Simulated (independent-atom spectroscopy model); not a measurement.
## X-ray reflectivity of WS₂ / In₂O₃ / TiO₂ / GaAs

Calculated: specular X-ray reflectivity by Parratt recursion with Névot-Croce roughness and Henke factors; no beam divergence or background; θ is the grazing angle of incidence, not 2θ. Photon energy 10000 eV; layers from the top.

```csv
layer,density (g/cm³),thickness (nm),roughness of its top (nm)
WS₂,6.96,7.22,0.88
In₂O₃,6.97,14.4,0.35
TiO₂,4.15,8.94,0.25
GaAs,5.32,substrate,0.55
```

```
θ (°)  log₁₀ R
 0.08    -0.01
 0.11    -0.02
 0.14    -0.03
 0.17    -0.04
  0.2    -0.05
 0.23    -0.07
 0.26    -0.12
 0.29    -0.31
 0.32    -1.28
 0.35    -1.48
 0.38    -1.45
 0.41    -2.07
 0.44    -2.41
 0.47    -2.01
  0.5    -1.95
 0.53    -2.21
 0.56    -2.85
 0.59    -2.90
 0.62    -2.53
 0.65    -2.56
 0.68    -2.97
 0.71    -4.10
 0.74    -3.76
 0.77    -3.35
  0.8    -3.39
 0.83    -3.78
 0.86    -5.18
 0.89    -4.15
 0.92    -3.62
 0.95    -3.54
 0.98    -3.80
 1.01    -4.68
 1.04    -4.91
 1.07    -4.12
  1.1    -3.99
 1.13    -4.16
 1.16    -4.61
 1.19    -5.31
 1.22    -5.06
 1.25    -4.76
```

The reflectivity stays below one half from 0.29° on. Away from its ends the grid shows 7 minima deeper than 0.02 in log₁₀ R, and log₁₀ R is -4.8 at 1.25°. Above the critical angle this step would barely resolve the fastest fringes.
